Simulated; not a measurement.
**What a change of settings does to a run on Sb**

The geometry is COD entry 9013008, unchecked; take it as a test cell. The listed cell was then made from it by scaling, straining or moving an atom.

First run: DFT, LDA, PAW with the program's default frozen-core files, scalar-relativistic.

Command: `dft run input.yaml --threads 1 --pin off --max-ram 2048MiB --backend cpu --events-out ev --progress --plain --runs-dir out` The run took 7.1 s on 1 thread of Arm Neoverse V2, on a shared host.

```yaml
crystal:
  lattice:
    - [3.2421143949, 0.0, 0.0]
    - [0.0, 3.2421143949, 0.0]
    - [0.0, 0.0, 3.2421143949]
  atoms:
    - { symbol: Sb, position: [0.0, 0.0, 0.0] }
kpoints:
  mp_grid: { grid: [10, 10, 10] }
scf:
  occupations: { method: fermi_dirac, width: 0.05 }
hamiltonian:
  xc: lda
  pseudopotentials: { kind: paw }
output:
  forces: true
  stress: true
  efg: { contact_densities: true }
  write_density: true
  write_potential: true
  elf: true
  volumetric_format: npy
relax:
  f_tol: 0.005
  max_steps: 80
  cell: {}
```

Result: converged; relaxed volume 28.050 Å³/atom; 29 SCF iterations in all.

No spin–orbit coupling, which matters for the heavy atoms here.

The input is then changed:

```diff
@@ -7,7 +7,7 @@
     - { symbol: Sb, position: [0.0, 0.0, 0.0] }
 kpoints:
-  mp_grid: { grid: [10, 10, 10] }
+  mp_grid: { grid: [10, 10, 10], shift: [0.5, 0.5, 0.5] }
 scf:
-  occupations: { method: fermi_dirac, width: 0.05 }
+  occupations: { method: gaussian, width: 0.3 }
 hamiltonian:
   xc: lda
@@ -17,8 +17,4 @@
   stress: true
   efg: { contact_densities: true }
-  write_density: true
-  write_potential: true
-  elf: true
-  volumetric_format: npy
 relax:
   f_tol: 0.005
```

(1) Predict the outcome of the changed run.

Answers

(1) It converged; energy at zero smearing +24.8 meV/atom from the first run; relaxed volume 28.262 Å³/atom; 28 SCF iterations in all.
